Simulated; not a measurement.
Li₂Zr₂O₅: Electric field gradients

The cell is a computed structure from the Materials Project (it need not be an observed phase).

```cif
data_Li2Zr2O5
_symmetry_space_group_name_H-M 'C2/c'
_symmetry_Int_Tables_number 15
_cell_length_a 9.1115
_cell_length_b 6.6201
_cell_length_c 7.6080
_cell_angle_alpha 90.000
_cell_angle_beta 112.560
_cell_angle_gamma 90.000
loop_
_atom_site_label
_atom_site_type_symbol
_atom_site_symmetry_multiplicity
_atom_site_Wyckoff_symbol
_atom_site_fract_x
_atom_site_fract_y
_atom_site_fract_z
Li Li 8 f 0.4832 0.2983 0.4993
Zr Zr 8 f 0.2509 0.9721 0.3791
O9 O 4 d 0.2500 0.7500 0.0000
O10 O 8 f 0.7846 0.1453 0.3717
O12 O 4 e 0.5000 0.4381 0.2500
O13 O 4 b 0.5000 0.0000 0.5000
```

One atom of each set is listed; the run and its k-mesh use a cell of 18 atoms with edges of 5.63, 5.63, 7.61 Å.

The numbers come from a DFT calculation (r2SCAN, plane waves and PAW, scalar-relativistic, 500 eV cutoff, Γ-centred 5×5×3 k-points, Fermi–Dirac smearing 0.02 eV).

V_zz is the principal component of the electric field gradient with the largest magnitude, η = (V_xx − V_yy)/V_zz and C_Q = eQV_zz/h.

Li-6: I = 1, Q = -0.8080 mb; ⁹¹Zr: I = 5/2, Q = -176.0 mb; ¹⁷O: I = 5/2, Q = -25.58 mb. Q values from Pyykkö, Mol. Phys. 116, 1328 (2018).

Question: What field gradients does the calculation give at each kind of site?

Answer: 

```
site  atoms                                                    first shell  V_zz (10²¹ V/m²)     η  C_Q (MHz)
  Li      4                    4 O at 1.98–2.17 Å; also 3 O at 2.55–3.11 Å             -0.13  0.19      0.003
  Zr      4                                             6 O at 2.06–2.19 Å             11.25  0.20      -47.9
  O9      2            2 Zr at 2.06 Å, 2 Li at 2.15 Å; also 2 Zr at 3.23 Å             -1.96  0.96       1.21
 O10      4  1 Li at 2.00 Å, 3 Zr at 2.14–2.19 Å; also 2 Li at 2.85–3.11 Å             -1.45  0.08      0.895
 O12      2                            2 Zr at 2.13 Å, 4 Li at 2.17–2.55 Å              1.09  0.29     -0.675
 O13      2                                 2 Li at 1.98 Å, 2 Zr at 2.10 Å             -1.20  0.35      0.744
```

At this cell the r2SCAN pressure is -6 GPa, so with r2SCAN the cell would shrink if it were relaxed. The entry's cell may itself be off. Without spin–orbit coupling (the program notes it for Zr) the gradients can shift by some per cent, and by up to a factor of two, as the program warns. With these PAW files V_zz is typically within 2 to 3 % of all-electron values, but misses above 10 % occur on Li. Where η is near 1 the sign of V_zz means little.

Timing: the run behind this (18 atoms in its input) took 83 s (wall time) on one thread of AMD EPYC 7R43 (Zen 3). Command: `dft run input.yaml --threads 1 --pin off --max-ram 2560MiB --backend cpu --events-out ev --progress --plain --runs-dir out`. The host was shared, and the program was a development build.
